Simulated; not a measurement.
Ti$_{2}$CH$_{2}$O$_{2}$:
```
CELL_PARAMETERS angstrom
      3.06901     0.00000     0.00000
     -1.53451     2.65784     0.00000
      0.00000     0.00000    40.00000
ATOMIC_POSITIONS crystal
  H  0.33333 0.66667 0.41530
  O  0.33333 0.66667 0.43961
  Ti 0.66667 0.33333 0.47133
  C  0.00000 0.00000 0.50000
  Ti 0.33333 0.66667 0.52867
  O  0.66667 0.33333 0.56039
  H  0.66667 0.33333 0.58470
```
The layer is periodic in x and y and isolated along z.

Relaxed with PBE.

### Question
All from PBE (plane waves, PAW), unless another level is named. Give the highest zone-centre frequency.

### Answer
3594 cm^-1.

### Question
And the dynamical stability at Γ?

### Answer
no clearly imaginary mode.

Space group P-3m1 (M2XT2 MXene (fcc sites)-type). The layer was typed in or built on a layer type; whether it exists free-standing was not checked. The cell was relaxed with PBE under the symmetry of its start. No spin polarisation was allowed. As this level gives no gap, phonon frequencies hold no LO–TO term and depend on the k-mesh and smearing (Fermi–Dirac, 0.1 eV here).

Potentials: the later of the program's two PAW sets.
